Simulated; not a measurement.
Crystals of one structure type (anti-fluorite), relaxed and computed with DFT-PBEsol with PAW potentials.

```
crystal  a (Å)  gap (eV)    ε∞  B₀ by P(V) fit (GPa)  ΔH_f (eV/atom)  Θ_D (K)
-------  -----  --------  ----  --------------------  --------------  -------
K2O      6.335      1.87  3.20                  30.9           -1.04      288
K2S      7.336      2.35  3.16                  20.0           -1.08      241
K2Se     7.611      2.11  3.36                  17.4           -1.09      192
K2Te       [?]       [?]   [?]                   [?]             [?]      [?]
```

Question: Fill in the missing entries.

Answer: 
- K2Te, a (Å): 8.092
- K2Te, gap (eV): 2.16
- K2Te, ε∞: 3.54
- K2Te, B₀ by P(V) fit (GPa): 14.3
- K2Te, ΔH_f (eV/atom): -1.00
- K2Te, Θ_D (K): 155

Standing as an ambient phase not checked: K2Se, anti-fluorite; K2Te, anti-fluorite. All cells were relaxed under the symmetry of their starts (and spin orders); stability against distortions was not tested throughout. Scalar-relativistic: spin–orbit coupling is off unless named, which matters more the heavier the elements.

Potentials: the later of the program's two PAW sets.

Formation energies count from the lowest solids of the elements computed at the same level, not from gases.
